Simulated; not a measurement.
AlNi$_{3}$B:
```xyz
5
Lattice="3.7706 0.0000 0.0000 0.0000 3.7706 0.0000 0.0000 0.0000 3.7706" Properties=species:S:1:pos:R:3 pbc="T T T"
Al     0.0000     0.0000     0.0000
Ni     0.0000     1.8853     1.8853
Ni     1.8853     0.0000     1.8853
Ni     1.8853     1.8853     0.0000
B      1.8853     1.8853     1.8853
```

This is the r²SCAN-relaxed structure.

Q: All from r²SCAN (plane waves, PAW), unless another level is named. Estimate the Poisson's ratio.

A: 0.34.

Q: What about the elastic constants (relaxed ions, GPa)?

A: C11 = 399, C12 = 94.2, C44 = 39.0.

Space group Pm-3m (anti-perovskite). The start of the workflow was typed in or built on a structure type; neither database checked (COD, Materials Project) lists it. Whether it is the stable phase at ambient conditions was not checked. Symmetry was held in the r²SCAN relaxation; whether a distortion lowers the energy is not shown. The workflow began spin-polarised and lost its moments. As this level gives no gap, shear constants depend on the k-mesh and smearing (Fermi–Dirac, 0.1 eV here).

Potentials: the earlier of the program's two PAW sets. The files were generated under PBE; for other functionals the program regenerates the frozen cores, and for LDA and PBEsol the local potential too.
